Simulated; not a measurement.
Given:

MgCN₂:
```
MgCN2
1.0
    1.65257     0.95411     4.73362
   -1.65257     0.95411     4.73362
    0.00000    -1.90822     4.73362
Mg C N
1 1 2
Cartesian
  0.00000   0.00000   0.00000
  0.00000   0.00000   7.10042
  0.00000   0.00000   5.86868
  0.00000   0.00000   8.33217
```

This is the PBE-relaxed structure.

Problem. All from DFT-PBE with PAW potentials, unless another level is named. Give the smallest direct gap on the standard path.

Solution. 4.63 eV.

Problem. Give the band gap.

Solution. 3.77 eV (indirect).

Problem. Predict the formation energy from the elements (no fitted shifts).

Solution. -0.59 eV/atom.

Space group R-3m. The first step of the workflow began from a Materials Project structure, measured or hypothetical; the Crystallography Open Database copy checked does not list it. Its standing as an ambient phase is unchecked. Symmetry was held in the PBE relaxation; whether a distortion lowers the energy is not shown. The references are the lowest solids computed at this level, not always the standard phases (solids in place of the gases).

Potentials: the later of the program's two PAW sets.
